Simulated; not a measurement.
Input:

Input:
```yaml
crystal:
  lattice:
    - [3.7006245549, 0.0, 0.0]
    - [-1.8503122775, 3.2048348744, 0.0]
    - [0.0, 0.0, 46.0]
  periodic: [true, true, false]
  atoms:
    - { symbol: As, position: [0.3333333333, 0.6666666667, 0.3939375559] }
    - { symbol: Si, position: [0.6666666667, 0.3333333333, 0.4174516239] }
    - { symbol: As, position: [0.6666666667, 0.3333333333, 0.4682219554] }
    - { symbol: Ti, position: [0.0, 0.0, 0.5] }
    - { symbol: As, position: [0.3333333333, 0.6666666667, 0.5317780446] }
    - { symbol: Si, position: [0.3333333333, 0.6666666667, 0.5825483761] }
    - { symbol: As, position: [0.6666666667, 0.3333333333, 0.6060624441] }
kpoints:
  mp_grid: { grid: [18, 18, 1] }
hamiltonian:
  xc: pbe
  pseudopotentials: { kind: paw }
scf:
  occupations: { method: fermi_dirac, width: 0.1 }
phonons:
  method: dfpt
  response_accuracy: low
  eigenvectors: true
  rigid_motions: translations
```

Output (shortened):

```
zone centre: on kpoints.mp_grid the ground state, and the responses unless they are solved on pairs of k-points, stand on 91 of the mesh's 324 k-points, …
Pseudopotentials: kind: paw
Pseudopotential: As, paw, valence charge 15
Pseudopotential: Si, paw, valence charge 4
Pseudopotential: Ti, paw, valence charge 12
Functional definition: PBE
Crystal: 7 atoms, lattice volume = 545.555 Å³
Basis set: ecut = 420 eV, 10665 PW (Γ), exchange–correlation on 50×50×640 points (8 copies of the dense FFT grid, shifted against one another)
Bands: 48, of which v1, the nominal top of the filled ones, is band 40 counted from 1 (39 counted from 0)
Symmetry: 12 space group operations
k-points: 91 of 324 (irreducible under 2 space group operations, time reversal used)
Initial wavefunctions: pseudopotential atomic-orbital guess
Eigensolver: davidson
Functional: x = pbe(κ = 0.804, μ = 0.2195149727645171), c = pbe(β = 0.06672455060314922)
SCF iter   1: F=—  HF=-23197.615109 eV  |F-HF|=—  |Δ(HF+E_count)|=         —  Δρ=2.98e-3  dr2=3.10e-1  ethr=1.77e-3  ⟨swp⟩=11.5  Hψ=22227  notcnv=0
all-band conjugate gradients solve this SCF's bands
preconditioner: auto → LDOS
SCF iter   2: F=—  HF=-23197.605262 eV  |F-HF|=—  |Δ(HF+E_count)|=   9.85e-3  Δρ=2.30e-3  dr2=2.34e-1  ethr=3.88e-4  ⟨swp⟩=3.7  Hψ=7810  notcnv=0
SCF iter   3: F=—  HF=-23197.584666 eV  |F-HF|=—  |Δ(HF+E_count)|=   2.06e-2  Δρ=4.64e-4  dr2=3.94e-3  ethr=2.93e-4  ⟨swp⟩=2.9  Hψ=6370  notcnv=0
SCF iter   4: F=—  HF=-23197.583614 eV  |F-HF|=—  |Δ(HF+E_count)|=   1.05e-3  Δρ=1.76e-4  dr2=8.63e-4  ethr=4.92e-6  ⟨swp⟩=3.1  Hψ=7297  notcnv=0
SCF iter   5: F=—  HF=-23197.583583 eV  |F-HF|=—  |Δ(HF+E_count)|=   3.09e-5  Δρ=6.94e-5  dr2=8.18e-5  ethr=1.08e-6  ⟨swp⟩=2.9  Hψ=6503  notcnv=0
SCF iter   6: F=—  HF=-23197.583596 eV  |F-HF|=—  |Δ(HF+E_count)|=   1.31e-5  Δρ=2.26e-5  dr2=8.06e-6  ethr=1.02e-7  ⟨swp⟩=2.8  Hψ=6122  notcnv=0
SCF iter   7: F=—  HF=-23197.583597 eV  |F-HF|=—  |Δ(HF+E_count)|=   8.51e-7  Δρ=5.12e-6  dr2=2.01e-7  ethr=1.01e-8  ⟨swp⟩=3.5  Hψ=8479  notcnv=0
SCF iter   8: F=—  HF=-23197.583641 eV  |F-HF|=—  |Δ(HF+E_count)|=   4.38e-5  Δρ=1.86e-6  dr2=1.15e-8  ethr=2.51e-10  ⟨swp⟩=3.2  Hψ=9316  notcnv=0
SCF iter  12: F=-23197.583641 eV  HF=-23197.583641 eV  |F-HF|=1.46e-10  |Δ(HF+E_count)|=  6.04e-10  Δρ=8.69e-9  dr2=4.00e-13  ethr=1.00e-12  ⟨swp⟩=7.1  Hψ=21836  notcnv=0
SCF 1 converged in 12 iterations: F = -23197.583641 eV  dr2 = 4.00e-13
DFPT response loops at Γ: preconditioner auto → none (partly filled bands, converged f_vac=0.707); β = 0.50; Broyden in place of MSR1
SCF converged after 12 iterations
Free energy (F): -23197.583641 eV
Harris-Foulkes:  -23197.583641 eV  (|F-HF|=1.46e-10)
Internal energy: -23197.524870 eV  (E = F + TS)
E sigma→0 (E₀):  -23197.554255 eV
Entropy (-TS):   -0.058771 eV (-8.396 meV/atom)
Fermi energy:    -4.654780 eV
--- Per-component energies (eV) ---
  E_band       = -2273.580896
  E_kinetic    = 764.422651
  E_local      = -380778.196407  (includes V_loc(G=0)·N_el)
  E_nonlocal   = -2623.602847
  E_hartree    = 190071.533132
  E_xc         = -524.596965
  E_vxc        = -532.262647  (∫ρ·V_xc dr)
  E_paw        = -9413.349003  (= ΣΔE_a)
  E_vpaw       = 752.991789  (= ΣTr[D̂ρ^β])
  E_aug_tail   = 0.000183  (compensation charges beyond the density's cutoff)
  E_ewald      = 179306.264388
  E_smearing   = -0.058771  (= −TS)
  E_closure    =  0.000000  (closes the sum)
  Σ components = -23197.583641   (vs F -23197.583641, Δ=0.00e0)
  [band-id]    e_kinetic+e_local+e_nonlocal+2·e_hartree+e_vxc+e_vpaw+e_augmentation_tail = -2273.581016   (vs E_band -2273.580896, Δ=-1.20e-4)
--- Band table (eV; the first three rows and the last of 91) ---
  k-point 0: bands = ["-61.9483", "-40.2147", "-40.2147", "-40.2147", "-40.2147", "-40.1668", "-40.1668", "-40.1668", "-40.1668", "-40.1512", "-40.1512", "-39.8097", "-39.8088", "-39.7998", "-39.7998", "-39.7914", "-39.7914", "-39.7509", "-39.7509", "-39.7469", "-39.7469", "-38.2154", "-38.2154", "-38.1316", "-18.0625", "-18.0165", "-16.5218", "-15.5657", "-11.3240", "-10.1202", "-7.5971", "-6.5290", "-6.5290", "-5.9533", "-5.8593", "-5.8593", "-5.7575", "-5.7575", "-4.2371", "-4.0514", "-4.0514", "-3.5121", "-3.5121", "-3.0826", "-2.9970", "-1.9855", "-1.9855", "-1.2814"]
  k-point 1: bands = ["-61.9481", "-40.2147", "-40.2147", "-40.2146", "-40.2146", "-40.1668", "-40.1668", "-40.1668", "-40.1668", "-40.1512", "-40.1512", "-39.8097", "-39.8088", "-39.8000", "-39.7996", "-39.7914", "-39.7913", "-39.7509", "-39.7508", "-39.7471", "-39.7468", "-38.2175", "-38.2158", "-38.1309", "-18.0259", "-17.9801", "-16.4898", "-15.5498", "-11.3017", "-10.1208", "-7.5813", "-6.6631", "-6.5270", "-6.2389", "-6.1461", "-5.9441", "-5.8485", "-5.8276", "-4.3441", "-4.1809", "-4.1515", "-3.5053", "-3.3934", "-2.7565", "-2.6864", "-2.0682", "-1.9069", "-1.3412"]
  k-point 2: bands = ["-61.9478", "-40.2147", "-40.2147", "-40.2142", "-40.2142", "-40.1669", "-40.1669", "-40.1668", "-40.1668", "-40.1510", "-40.1510", "-39.8095", "-39.8087", "-39.8005", "-39.7993", "-39.7916", "-39.7910", "-39.7506", "-39.7502", "-39.7474", "-39.7465", "-38.2235", "-38.2169", "-38.1290", "-17.9168", "-17.8717", "-16.3959", "-15.5038", "-11.2414", "-10.1334", "-7.5758", "-7.1444", "-6.9796", "-6.6027", "-6.5386", "-6.1632", "-5.9908", "-5.8231", "-4.8944", "-4.4247", "-4.1889", "-3.4142", "-3.1969", "-2.6112", "-2.3310", "-1.8225", "-1.7378", "-1.2213"]
  k-point 90: bands = ["-61.9443", "-40.2140", "-40.2140", "-40.2117", "-40.2117", "-40.1680", "-40.1680", "-40.1674", "-40.1674", "-40.1490", "-40.1490", "-39.8081", "-39.8074", "-39.8020", "-39.7970", "-39.7951", "-39.7909", "-39.7493", "-39.7461", "-39.7455", "-39.7443", "-38.2716", "-38.2421", "-38.1092", "-16.1534", "-16.1258", "-15.2860", "-15.1278", "-12.2111", "-12.0972", "-9.2906", "-9.1276", "-8.8292", "-8.7067", "-8.1710", "-7.4476", "-6.9662", "-6.6467", "-6.3114", "-6.2028", "-4.0967", "-3.4461", "-3.1773", "-2.6207", "-2.2264", "-2.1277", "-1.6894", "-1.0927"]
  band table: 48 of 48 bands, residual norms ≤ 1.0e-3 eV
--- Phonons (Γ-DFPT): 8 representative perturbations + reference, on 91 of 324 k-points (Σ response iterations 34) ---
  k mesh reduced under 2 symmetry operations, with k and −k counted as one. Each operation leaves every solved perturbation unchanged …
  ASR residual: 2.599e-3 → 0.000e0 eV/Å²; symmetrization residual: 1.337e-4 eV/Å²
  ASR residual per site (eV/Å²): 1.08e-4 2.31e-4 2.03e-4 2.60e-3 2.03e-4 2.31e-4 1.08e-4
  Γ frequencies (cm⁻¹): 0.00 0.00 0.00 42.92 42.92 57.50 57.50 94.73 132.01 132.01 171.79 191.57 191.57 232.59 287.65 362.61 362.61 362.85 362.85 448.12 449.36
  non-analytic LO–TO correction: not included (Born effective charges unavailable; polar crystals: no LO–TO splitting at Γ)
```

Cost: about 40 core-minutes (a rough figure) on shared cores.

Space group P-3m1 (MA2Z4 (octahedral core, outer Z over the far inner Z)-type). The layer was typed in or built on a layer type; whether it exists free-standing was not checked. The cell was relaxed with PBE under the symmetry of its start; whether a distortion lowers the energy is not shown. The run is not spin-polarised. As this level gives no gap, phonon frequencies hold no LO–TO term and depend on the k-mesh and smearing (Fermi–Dirac, 0.1 eV here). Scalar-relativistic: spin–orbit coupling is off unless named, which matters more the heavier the elements.

Potentials: the later of the program's two PAW sets.

The program is a plane-wave DFT code.
